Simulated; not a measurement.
Q: Monolayer BaTe (P-3m1 in the vacuum cell, 4 atoms; Ba with 4 neighbours, Te with 4 neighbours) is relaxed with r²SCAN+D4 (plane waves, PAW). What in-plane lattice and thickness result?

A: a = 5.845 Å; 3.54 Å between the outermost nuclei.

Band gap: 3.11 eV (direct). Valence-band maximum: at K. Conduction-band minimum: at K. Ionisation potential (Kohn–Sham): 4.81 eV. Electron affinity (Kohn–Sham): 1.70 eV. Electron effective mass, in the valley at K: 0.63 mₑ. Hole effective mass, in the valley at K: 3.0 mₑ.

The layer was typed in or built on a layer type; whether it exists free-standing was not checked. The cell was relaxed with r²SCAN+D4 under the symmetry of its start; whether a distortion lowers the energy is not shown. Scalar-relativistic: spin–orbit coupling is off unless named, which matters more the heavier the elements.

Potentials: the later of the program's two PAW sets.
